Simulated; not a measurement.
NiBr₂:
Space group R-3m, hexagonal axes (No. 166); a = b = 3.650 Å, c = 18.536 Å, α = β = 90.00°, γ = 120.00°

```json
[
 {"atom": "Ni", "site": "3a", "symmetry": "-3m", "x": "0.0000", "y": "0.0000", "z": "0.0000"},
 {"atom": "Br", "site": "6c", "symmetry": "3m", "x": "0.0000", "y": "0.0000", "z": "0.2569"}
]
```
(The calculation used a cell of 3 atoms; values per cell refer to that cell.)
The run is spin-polarised.

Relaxed at zero pressure with r²SCAN+D4 in a plane-wave PAW code.

Question: The volume is raised by 9 % and shape and atoms relax at that volume. What pressure results, and how do the axes share the change?

Answer: -0.9 GPa; a 0.7 %, b 0.7 %, c 7.5 %; the energy rises by 8 meV/atom.

Question: The gap sampled on the k-mesh is 1.70 eV before. And after?

Answer: 1.78 eV.

Question: Give the new structure.

Answer: 
Space group R-3m, hexagonal axes (No. 166); a = 3.675 Å, b = 3.675 Å, c = 19.929 Å, α = 90.00°, β = 90.00°, γ = 120.00°

```
atom  site  symmetry       x       y       z
----  ----  --------  ------  ------  ------
Ni      3a       -3m  0.0000  0.0000  0.0000
Br      6c        3m  0.0000  0.0000  0.2622
```

The phase is kept; no other phase was compared at this pressure.

The workflow started from an entry of the Crystallography Open Database (COD). Its standing as an ambient phase is unchecked. The r²SCAN+D4 relaxation kept the symmetry of its start; its stability against distortions is not shown here. Spin order of the final state: ferromagnetic, which is not the lowest found: of 4 collinear orders compared, ferromagnetic layers stacked antiparallel came out slightly lower in energy. Other orbital occupations within this spin state were not tried. No Hubbard U is applied. Spin–orbit coupling is left out wherever it is not named.

Potentials: the later of the program's two PAW sets.
